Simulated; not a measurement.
LaN:
```
LaN
1.0
    0.00000     2.65265     2.65265
    2.65265     0.00000     2.65265
    2.65265     2.65265     0.00000
La N
1 1
Cartesian
  0.00000   0.00000   0.00000
  2.65265   2.65265   2.65265
```

Relaxed with r²SCAN.

### Question
Map the valence electron density (e/Å³), cut off at 2 on the plane through (0.000, 0.000, 0.000) spanned by u = [1, 0, 0] and v = [0, 1, -1] in lattice vectors, from r²SCAN in a plane-wave PAW code.

### Answer
x is the fraction of u, y of v (the angle between them is 90°; rows are the nearest grid lines); atoms in the plane: La at (0.00, 0.00), N at (0.50, 0.50).
```
|66786310000001368766|
|66786310000001368766|
|77875210000001257877|
|88763200000000236788|
|66532100111100123566|
|33221111222211112233|
|11100113455431100111|
|00000135899853100000|
|00001248999984210000|
|00001259999995210000|
|00001259999995210000|
|00001248999984210000|
|00000135899853100000|
|11100113455431100111|
|33221111222211112233|
|66532100111100123566|
|88763200000000236788|
|77875210000001257877|
|66786310000001368766|
|66786310000001368766|
```
Scale: ten equal steps from 0.076 (start of '0') to 2.00 (end of '9'), in the order '0123456789'; x runs from 0.000 to 1.00, y from 0.000 (bottom) to 1.00 (top).

The density is the valence pseudo-density with augmentation charge, so density and ELF within about 1 Å of a nucleus are not all-electron values.

Space group Fm-3m (rock salt). The start of the workflow was typed in or built on a structure type; the Crystallography Open Database files this formula in space group No. 225, but the cells were not matched. Its standing as an ambient phase is unchecked. The r²SCAN relaxation kept the symmetry of its start; whether a distortion lowers the energy is not shown. Spin–orbit coupling is left out wherever it is not named.

Potentials: the later of the program's two PAW sets.
